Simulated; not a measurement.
CsPbBr3 with a Pb vacancy: do the settings matter for the field gradients?

Cell: a supercell of CsPbBr3 (cubic perovskite type, Pm-3m) built from an entry of the Crystallography Open Database (COD), with all atoms left at the host's positions.

Space group Im-3m (No. 229); a = 11.7400 Å.

| site | Wyckoff | site symmetry | x | y | z |
| --- | --- | --- | --- | --- | --- |
| Cs | 8c | .-3m | 0.2500 | 0.2500 | 0.2500 |
| Pb | 6b | 4/mm.m | 0.5000 | 0.5000 | 0.0000 |
| Br8 | 12e | 4m.m | 0.2500 | 0.5000 | 0.5000 |
| Br9 | 12d | -4m.2 | 0.7500 | 0.0000 | 0.5000 |

One atom of each set is listed; the run and its k-mesh use a cell of 19 atoms with edges of 10.17, 10.17, 10.17 Å.

Reference run. Level of theory: DFT, PBE, plane waves and PAW, scalar-relativistic, 420 eV cutoff, Γ-centred 2×2×2 k-points, Fermi–Dirac smearing 0.01 eV, cell charge -2.

(1) The input is changed as follows: `hamiltonian.xc`: pbe → pbesol. What happens to V_zz (10²¹ V/m²) and η?

## Answers

(1) 

| site | V_zz reference | η reference | V_zz changed | η changed |
| --- | --- | --- | --- | --- |
| Cs | -2.87 | 0.00 | -2.81 | 0.00 |
| Pb | -21.7 | 0.00 | -21.7 | 0.00 |
| Br8 | 7.45 | 0.00 | 7.62 | 0.00 |
| Br9 | 17.78 | 0.00 | 18.22 | 0.00 |

The largest change of V_zz is on Br9, from 17.78 to 18.22. In per cent, |V_zz| changes by -2 on Cs, 0 on Pb, +2 on Br (all sites that start above 0.5). SCF iterations: 8 and 8.

On the reference run: The defect repeats with the cell of 19 atoms, so it feels its images: sites between two images don't show the values beside a lone defect, and zeros or small values of η there can come from the images' arrangement. Br carries a gradient in the pure host already, so the values there aren't the defect's effect alone. This high-symmetry form of CsPbBr3 is unstable when cold, to tilts of the octahedra. The symmetry of the cell holds that distortion back, wholly or in part, and it would change the field gradients, the more the larger the distortion. A uniform background compensates the cell's charge. Spin–orbit coupling is left out, which by the program's warning shifts gradients at and beside heavy atoms such as Pb by some per cent, and by up to a factor of two. The neighbours have not yet relaxed around the defect (largest force 0.047 eV/Å), so a real crystal will differ.

Two timed runs behind this (inputs of 19 atoms) needed 24 s of wall time each, on one thread of Arm Neoverse V2. Launch command: `dft run input.yaml --threads 1 --pin off --max-ram 2560MiB --backend cpu --events-out ev --progress --plain --runs-dir out`. The machines were shared, and the program was a development build.
